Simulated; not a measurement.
Q: Name crystals whose computed values (DFT-PBE with PAW potentials) fall in these windows: ε∞ 8.8 to 13; electron conductivity mass (mₑ) 0.091 to 0.11.

A: 

```tsv
crystal	ε∞	electron conductivity mass (mₑ)
GaP, zinc blende	10.6	0.10
```
Others may fit too. The mass is that of the Γ valley, where PBE puts the conduction-band minimum of GaP here. Real GaP has an indirect gap, with its minimum near X and heavier electrons.

The cell was relaxed under the symmetry of its start. Scalar-relativistic: spin–orbit coupling is off unless named, which matters more the heavier the elements.

Potentials: the later of the program's two PAW sets.
